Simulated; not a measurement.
An unnamed-code run. Input:

Unnamed-code input:
```yaml
crystal:
  lattice:
    - [3.241628137, 0.0, 0.0]
    - [-1.6208140685, 2.8073323162, 0.0]
    - [0.0, 0.0, 5.1454832554]
  atoms:
    - { symbol: Zr, position: [0.3333333333, 0.6666666667, 0.75] }
    - { symbol: Zr, position: [0.6666666667, 0.3333333333, 0.25] }
kpoints:
  mp_grid: { grid: [14, 14, 8] }
  band_path:
    path:
      - [[0.0, 0.0, 0.0], [0.5, 0.0, 0.0], [0.3333333333, 0.3333333333, 0.0], [0.0, 0.0, 0.0], [0.0, 0.0, 0.5], [0.5, 0.0, 0.5], [0.3333333333, 0.3333333333, 0.5], [0.0, 0.0, 0.5]]  # Γ-M-K-Γ-A-L-H-A
      - [[0.5, 0.0, 0.5], [0.5, 0.0, 0.0]]  # L-M
      - [[0.3333333333, 0.3333333333, 0.5], [0.3333333333, 0.3333333333, 0.0]]  # H-K
    npoints: 12
hamiltonian:
  xc: r2scan
  dispersion: d4
  pseudopotentials: { paw: { folder: ./paw }, kind: paw }
scf:
  n_extra_bands: 8
  convergence: { dr2_threshold: 0.0000000001 }
  occupations: { method: gaussian, width: 0.1 }
checkpoint: { write: metal.run }
output:
  forces: true
  stress: true
  eigenvalues: true
  cutoff_correction: 700 eV
  dos:
    e_range: [-15.0, 12.0]
    de: 0.05
    nscf_kmesh: { grid: [22, 22, 12] }
    projected: { site_lists: { cell: [Zr] } }
```

Output (shortened):

```
Pseudopotentials: kind: paw
Pseudopotential: Zr, paw, valence charge 12
Functional definition: r2SCAN
Crystal: 2 atoms, lattice volume = 46.826 Å³
Basis set: ecut = 500 eV, 1177 PW (Γ), exchange–correlation on 96×96×160 points (64 copies of the dense FFT grid, shifted against one another)
Bands: 20, of which v1, the nominal top of the filled ones, is band 12 counted from 1 (11 counted from 0)
Symmetry: 24 space group operations
Space group: P63/mmc (ITA 194), of the structure as read, at distance tolerance 3.6e-5 Å
k-points: 120 of 1568
PAW frozen core: Zr, regenerated for the run's functional
Initial density: superposition of atomic densities (chi_scale 0.1, normalization cell)
Initial wavefunctions: pseudopotential atomic-orbital guess
Eigensolver: davidson
Functional: x = r2scan, c = r2scan; τ floored in thin density (d = 2e-4 eV/Å³)
iter 1 solved again at ethr=2.61e-3 eV; its pass at ethr=3.10e-3 eV (dr2=6.27e-1 eV) is discarded
SCF iter   1: F=—  HF=-8390.279549 eV  |F-HF|=—  |Δ(HF+E_count)|=         —  Δρ=3.27e-2  dr2=6.27e-1  dr2_τ=1.48e-2  ethr=2.61e-3  ⟨swp⟩=1.1  Hψ=13449  notcnv=0
all-band conjugate gradients solve this SCF's bands
preconditioner: auto → none
SCF iter   2: F=—  HF=-8390.272889 eV  |F-HF|=—  |Δ(HF+E_count)|=   6.66e-3  Δρ=2.05e-2  dr2=2.36e-1  dr2_τ=6.78e-3  ethr=2.61e-3  ⟨swp⟩=3.0  Hψ=4373  notcnv=0
SCF iter   3: F=—  HF=-8390.235210 eV  |F-HF|=—  |Δ(HF+E_count)|=   3.77e-2  Δρ=1.16e-3  dr2=6.35e-4  dr2_τ=7.97e-4  ethr=9.83e-4  ⟨swp⟩=2.1  Hψ=4348  notcnv=0
SCF iter   4: F=—  HF=-8390.235862 eV  |F-HF|=—  |Δ(HF+E_count)|=   6.52e-4  Δρ=2.24e-4  dr2=8.69e-6  dr2_τ=4.20e-6  ethr=2.65e-6  ⟨swp⟩=2.0  Hψ=3959  notcnv=0
SCF iter   5: F=—  HF=-8390.235893 eV  |F-HF|=—  |Δ(HF+E_count)|=   3.11e-5  Δρ=3.85e-5  dr2=2.96e-7  dr2_τ=3.70e-8  ethr=3.62e-8  ⟨swp⟩=2.0  Hψ=3815  notcnv=0
SCF iter   6: F=—  HF=-8390.235894 eV  |F-HF|=—  |Δ(HF+E_count)|=   6.14e-7  Δρ=6.12e-6  dr2=7.71e-9  dr2_τ=4.89e-10  ethr=1.23e-9  ⟨swp⟩=2.0  Hψ=3812  notcnv=0
SCF iter   7: F=—  HF=-8390.235894 eV  |F-HF|=—  |Δ(HF+E_count)|=   1.25e-8  Δρ=1.18e-6  dr2=5.34e-10  dr2_τ=3.99e-11  ethr=3.21e-11  ⟨swp⟩=2.0  Hψ=3584  notcnv=0
SCF iter   8: F=-8390.235894 eV  HF=-8390.235894 eV  |F-HF|=9.09e-12  |Δ(HF+E_count)|=  4.91e-11  Δρ=1.88e-7  dr2=9.20e-12  dr2_τ=6.90e-13  ethr=1.00e-12  ⟨swp⟩=4.5  Hψ=7494  notcnv=0
the search or the solves at the SCF's close seem to have found levels that the self-consistency loop had missed (the run counts 1) …
SCF 1 converged in 8 iterations: F = -8390.235894 eV  dr2 = 9.20e-12
NSCF: frozen V_eff on 111 k-points
NSCF: frozen V_eff on 364 k-points
SCF converged after 8 iterations
Free energy (F): -8390.235894 eV
Harris-Foulkes:  -8390.235894 eV  (|F-HF|=9.09e-12)
Internal energy: -8390.228495 eV  (E = F + TS)
E sigma→0 (E₀):  -8390.232194 eV
Entropy (-TS):   -0.007398 eV (-3.699 meV/atom)
Estimated correction to a cutoff of 700 eV: -0.005949 eV
Fermi energy:    13.947251 eV
--- Per-component energies (eV) ---
  E_band       = -215.943291
  E_kinetic    = 629.668654
  E_local      = -1209.596921  (includes V_loc(G=0)·N_el)
  E_nonlocal   = 150.097725
  E_hartree    = 392.121292
  E_xc         = -296.117558
  E_vxc        = -402.092386  (∫ρ·V_xc dr)
  E_paw        = -5962.798219  (= ΣΔE_a)
  E_vpaw       = -192.110710  (= ΣTr[D̂ρ^β])
  E_aug_tail   = -0.000019  (compensation charges beyond the density's cutoff)
  E_vtau       = 23.847746  (kinetic-family band-sum trace: ∫τ·v_τ [+ j·A + Jᵃ·Aᵃ] dr)
  E_ewald      = -2093.144887
  E_disp       = -0.129077  (pairwise vdW)
  E_core_change = -0.329484  (= ΣΔE_core)
  E_smearing   = -0.007398  (= −TS)
  E_closure    = 0.000000  (closes the sum)
  Σ components = -8390.235894   (vs F -8390.235894, Δ=0.00e0)
  [band-id]    e_kinetic+e_local+e_nonlocal+2·e_hartree+e_vxc+e_vpaw+e_augmentation_tail+e_vtau = -215.943328   (vs E_band -215.943291, Δ=-3.77e-5)
--- Forces (eV/Å), atoms counted from 1 ---
  atom   1  Zr     0.00000000     0.00000000     0.00000000
  atom   2  Zr     0.00000000     0.00000000     0.00000000
  max |Σ_I F_I| component: 1.85e-17 eV/Å
--- Stress (GPa, compression-positive) ---
        0.001094       0.000000       0.000000
        0.000000       0.001094       0.000000
        0.000000       0.000000      -0.000922
  P = ⅓ Tr σ = 0.0004 GPa (0.004 kbar)
  The stress holds the Pulay correction. Without it, at fixed plane waves, as pw.x and ABINIT print it: P = -0.0893 GPa
  The stress includes an estimate of the error left by incomplete SCF convergence (largest component 0.0000 GPa).
--- Band table (eV; the first three rows and the last of 120) ---
  k-point 0: bands = ["-36.6600", "-36.4951", "-14.4928", "-13.5867", "-13.5867", "-13.4448", "-13.4414", "-13.4414", "7.9424", "10.7463", "14.8917", "14.8917", "14.9810", "15.0866", "15.6399", "15.6399", "16.2768", "16.2768", "18.6066", "18.6066"]
  k-point 1: bands = ["-36.6538", "-36.5015", "-14.4555", "-13.5812", "-13.5812", "-13.4876", "-13.4471", "-13.4471", "8.0797", "10.7357", "14.7417", "14.8218", "14.8218", "14.9716", "15.5337", "15.5337", "16.4828", "16.4828", "18.6530", "18.6530"]
  k-point 2: bands = ["-36.6362", "-36.5196", "-14.3482", "-13.6080", "-13.5656", "-13.5656", "-13.4629", "-13.4629", "8.4733", "10.6438", "14.2483", "14.6653", "14.7201", "14.7201", "15.2840", "15.2840", "16.9742", "16.9742", "18.6898", "18.6898"]
  k-point 119: bands = ["-36.4796", "-36.4796", "-14.2604", "-14.2604", "-13.9809", "-13.9809", "-13.6067", "-13.6067", "12.1989", "12.1989", "12.8359", "12.8359", "13.7804", "13.7804", "16.1816", "16.1816", "18.5580", "18.5580", "22.0486", "22.0486"]
  band table: 20 of 20 bands, residual norms ≤ 1.0e-3 eV
```

Cost: roughly 40 core-seconds on shared cores.

Space group P6_3/mmc (hcp (Mg type)). Symmetry was held in the r²SCAN+D4 relaxation. No spin polarisation was allowed. The pairwise dispersion correction was not fitted to metals. Axis ratios of metals converge slowly with the k-mesh, so a and c are less sure than the volume. Spin–orbit coupling is left out wherever it is not named.

Potentials: the earlier of the program's two PAW sets. The files were generated under PBE; for other functionals the program regenerates the frozen cores, and for LDA and PBEsol the local potential too.

The unnamed code is a plane-wave DFT program.
